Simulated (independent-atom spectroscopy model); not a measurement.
X-ray reflectivity of CoSi₂ / SiC

Simulated: specular X-ray reflectivity by Parratt recursion with Névot-Croce roughness and Henke factors; no beam divergence or background; θ is the grazing angle of incidence, not 2θ. Photon energy 17479.3 eV; layers from the top.

```csv
layer,density (g/cm³),thickness (nm),roughness of its top (nm)
CoSi₂,4.26,4.87,0.82
SiC,3.21,substrate,0.26
```

(θ (°), log₁₀ R): (0.100, -0.02), (0.150, -0.97), (0.200, -1.57), (0.250, -2.05), (0.300, -2.54), (0.350, -3.08), (0.400, -3.70), (0.450, -4.22), (0.500, -4.30), (0.550, -4.29), (0.600, -4.38), (0.650, -4.59), (0.700, -4.91), (0.750, -5.39), (0.800, -6.10), (0.850, -6.65), (0.900, -6.28), (0.950, -6.11), (1.000, -6.11), (1.050, -6.23), (1.100, -6.40), (1.150, -6.58), (1.200, -6.74), (1.250, -6.86), (1.300, -6.95), (1.350, -7.03), (1.400, -7.12), (1.450, -7.22), (1.500, -7.32), (1.550, -7.43), (1.600, -7.53), (1.650, -7.63), (1.700, -7.73), (1.750, -7.82), (1.800, -7.92), (1.850, -8.02), (1.900, -8.12), (1.950, -8.22), (2.000, -8.32), (2.050, -8.42), (2.100, -8.52), (2.150, -8.62), (2.200, -8.72), (2.250, -8.82), (2.300, -8.92)

The reflectivity stays below one half from 0.15° on. Away from its ends the grid shows 1 minimum deeper than 0.02 in log₁₀ R, and log₁₀ R is -8.9 at 2.3°.
